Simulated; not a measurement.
How the functional changes AcAs (zincblende start)

The compound was started in one structure type and brought to zero pressure at each level (plane-wave PAW code unnamed, Gaussian smearing of 0.05 eV, scalar-relativistic unless SOC, spin–orbit coupling, is named; HSE06 only scales a shape relaxed with PBE on its coarser mesh).

The start came from a table of structure types; no claim is made that the compound takes it.

The cell at PBEsol (neighbours within 15 % of each site's shortest distance, so a longer bond may be listed from one end only): It takes space group F-43m (No. 216, cubic). The conventional cell has a = 6.961 Å, b = 6.961 Å, c = 6.961 Å, α = 90.00°, β = 90.00°, γ = 90.00°. Ac (site symmetry -43m) is surrounded by 4 As at 3.01 Å. As (site symmetry -43m) is surrounded by 4 Ac at 3.01 Å.

```tsv
level	cutoff (eV)	k-mesh	final group	a (Å)	V (Å³/atom)	gap (eV)	B0 (GPa)	E_f (eV/atom)
PBEsol	600	6×6×6	F-43m	6.961	42.16	0.99	41	-0.93
PBE	600	8×8×8	F-43m	7.052	43.83	1.09	38	-1.04
HSE06	600	4×4×4	F-43m	7.037	43.56	1.76	40	–
```

Q: Predict the results of r²SCAN (600 eV, 6×6×6 mesh).

A: final group F-43m, a (Å) 7.045, V (Å³/atom) 43.71, gap (eV) 1.48, B0 (GPa) 41.

Volumes against PBE: PBEsol −3.8 %, r²SCAN −0.3 %, HSE06 −0.6 %. PBEsol < PBE is the usual order of volumes: a stronger gradient correction lowers the energy of inhomogeneous, expanded densities and so lengthens the bonds (here 1.3 % in length from PBEsol to PBE, a third of the change in volume). Of these two, the larger cell is the softer: stretching the PBEsol crystal to the PBE volume along its own (Murnaghan) curve would take its modulus to B0 (V0/V)^B0′ = 41 × (42.16/43.83)^3.9 = 35 GPa, against 38 GPa found, so volume alone would soften it more than is found. HSE06 opens the gap from 1.09 eV to 1.76 eV: its share of exact exchange removes part of the self-interaction and lowers filled states against empty ones. r²SCAN widens the gap by 0.40 eV over PBE, as meta-GGAs in the generalised Kohn–Sham scheme often do. The formation energy spans 0.11 eV/atom over the functionals (PBE lowest, PBEsol highest); the spread holds the functional's effect on the elements as well as on the compound.

The heavy elements are treated without spin–orbit coupling. The PAW datasets were made for PBE. Gaps are (generalised) Kohn–Sham gaps. E_f is the formation energy from the elements run alike, at 0 K, without zero-point energy or dispersion between the molecules, chains or layers of the solid elements; it is good to about 0.01 eV/atom as a calculation.

All runs used the PAW datasets of the set soft_2.

Wall time of the runs with 2 atoms in the input, where recorded: PBE single point (8 runs), 2.6 to 24 s each on 2 threads; PBEsol single point (5 runs), 3 to 17 s each on 4 threads; r2SCAN single point (6 runs), 4.9 to 29 s each on 2 threads; HSE06 single point (5 runs), 2.9 to 24 min each on 4 threads. They ran on various Arm Neoverse processors (where recorded). Launch command of the longest: `dft run input.yaml --threads 4 --pin off --max-ram 6144MiB --backend cpu --events-out ev --progress --plain --runs-dir out`. This isn't a like-for-like benchmark. Some hosts were shared with other jobs. The program was a development build.
